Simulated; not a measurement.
## VO2, first-principles data

VO₂:
```
VO2
1.0
    4.79503     0.00000     0.00000
    0.00000     4.79503     0.00000
    0.00000     0.00000     4.79503
V O
4 8
Direct
  0.00000   0.50000   0.50000
  0.50000   0.50000   0.00000
  0.50000   0.00000   0.50000
  0.00000   0.00000   0.00000
  0.34492   0.15508   0.84492
  0.65508   0.84492   0.15508
  0.15508   0.84492   0.34492
  0.84492   0.15508   0.65508
  0.84492   0.34492   0.15508
  0.15508   0.65508   0.84492
  0.65508   0.65508   0.65508
  0.34492   0.34492   0.34492
```
The run is spin-polarised; directions of the spins, atom by atom: ↑ ↑ ↑ ↑ 0 0 0 0 0 0 0 0.

Space group Pa-3 (No. 205); conventional cell a = b = c = 4.795 Å, α = β = γ = 90.00°.

Method: the unnamed program at the PBE level (PAW). Structure relaxed to zero pressure with the same functional. Other levels are named where they apply.

### Cell and energy

| Item | Value |
|---|---|
| Volume per atom | 9.19 Å³ |
| Density | 5.00 g/cm³ |
| Formation energy from the elements (no fitted shifts) | -2.09 eV/atom |

### Electronic structure

| Item | Value |
|---|---|
| Electronic character | metallic (no gap) |
| Density of states at the Fermi level | 0.98 states/eV per atom (mean over ±0.08 eV) |

### Magnetism

| Property | Result |
|---|---|
| Magnetic order | ferromagnetic |
| Net moment | 0.33 μB per atom |

### Mechanics

| Quantity | Value |
|---|---|
| Bulk modulus (Birch–Murnaghan fit) | 253 GPa |
| Pressure derivative B′ | 4.4 |

The start of the workflow was typed in or built on a structure type; neither database checked (COD, Materials Project) lists it. COD files the formula under space group No. 10, 12, 14, 136. Whether it is the stable phase at ambient conditions was not checked. The PBE relaxation kept the symmetry of its start; its stability against distortions is not shown here. Magnetic state: ferromagnetic, chosen from 2 collinear starts compared on coarse meshes (ties went to the first, and starts can fall back to one state), not a proven ground state. The volume moved by -22 % from the start of the relaxation. No Hubbard U is applied. The compound may be a true metal, but semilocal functionals without U, or a wrong spin order, can also close a gap. Point labels and valley counts follow the cell and symmetry of the run, lower than the named group. The references are the lowest solids computed at this level, not always the standard phases (solids in place of the gases).

Potentials: the later of the program's two PAW sets.
